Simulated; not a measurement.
Relaxed-ion elastic tensor of Na$_{3}$SbSe$_{4}$ in space group I-43m (No. 217; Na on 6b, Sb on 2a, Se on 8c) in GPa (Voigt order), LDA (plane waves, PAW); density 4.38 g/cm³, 24.02 Å³ per atom.

```
40.5  19.1  19.1   0.0   0.0   0.0
19.1  40.5  19.1   0.0   0.0   0.0
19.1  19.1  40.5   0.0   0.0   0.0
 0.0   0.0   0.0   5.6   0.0   0.0
 0.0   0.0   0.0   0.0   5.6   0.0
 0.0   0.0   0.0   0.0   0.0   5.6
```

Task: Is the crystal mechanically stable?

Result: Yes: the smallest eigenvalue of C is 5.6 GPa.

Task: Work out the Voigt, Reuss and Hill averages.

Result: K_V = 26.3, K_R = 26.3, K_H = 26.3; G_V = 7.6, G_R = 6.9, G_H = 7.3 GPa.

Task: Give Young's modulus, Poisson's ratio, Pugh's ratio and the universal anisotropy index.

Result: E = 9KG/(3K + G) = 20.0 GPa; ν = 0.37; K/G = 3.61 (ductile by the Pugh limit of 1.75); A_U = 5G_V/G_R + K_V/K_R − 6 = 0.53.

Task: Estimate the sound speeds and the Debye temperature.

Result: v_l = √((K + 4G/3)/ρ) = 2870 m/s, v_t = √(G/ρ) = 1290 m/s, mean 1450 m/s; Θ = (h/k)(3n/4πV)^(1/3) v_m = 150 K.

Task: Give the Zener ratio and Young's modulus along [100], [110] and [111].

Result: A = 2C44/(C11 − C12) = 0.52; 1/E = S11 − 2(S11 − S12 − S44/2)Γ with Γ = 0, 1/4, 1/3 gives 28.3, 17.6, 15.6 GPa.

The first step of the workflow began from a Materials Project structure, measured or hypothetical; the Crystallography Open Database files this formula in space group No. 217, but the cells were not matched. Its standing as an ambient phase is unchecked. Symmetry was held in the LDA relaxation; of distortions, only those at the zone centre were tested. Spin–orbit coupling is left out wherever it is not named.

Potentials: the later of the program's two PAW sets.
